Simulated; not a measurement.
W₂CO₂:
```xyz
5
Lattice="2.8585 0.0000 0.0000 -1.4292 2.4755 0.0000 0.0000 0.0000 37.0000" Properties=species:S:1:pos:R:3 pbc="T T F"
O      0.0000     0.0000    15.8884
W      1.4292     0.8252    17.1054
C      0.0000     0.0000    18.5000
W      0.0000     1.6503    19.8946
O      0.0000     0.0000    21.1116
```
The layer is periodic in x and y and isolated along z.

Relaxed with r²SCAN+D4. Special points in fractions of this cell's reciprocal vectors: Γ (0.000, 0.000, 0.000); M (0.500, 0.000, 0.000); K (0.333, 0.333, 0.000).

Question: List the band energies nearest the Fermi level at these points for r²SCAN+D4 with spin–orbit coupling (plane waves, PAW).

Answer: In eV from the Fermi level; about four levels below and three above (degenerate sets whole), none deeper than 8.9 eV; points with the same levels are listed once.

```
k                    below                above
-  -----------------------  -------------------
Γ  -0.56 -0.56 -0.11 -0.11  0.19 0.19 1.33 1.33
M  -1.96 -1.96 -0.16 -0.16  2.83 2.83 3.26 3.26
K  -0.95 -0.95 -0.54 -0.54  2.10 2.10 2.12 2.12
```

Space group P-3m1 (M2XT2 MXene (hcp sites)-type). The layer was typed in or built on a layer type; whether it exists free-standing was not checked. The r²SCAN+D4 relaxation kept the symmetry of its start; its stability against distortions is not shown here. No spin polarisation was allowed. No Hubbard U is applied. On the 18×18 k-mesh the bands do not overlap: a gap of 0.24 eV separates them with spin–orbit coupling.

Potentials: the later of the program's two PAW sets.
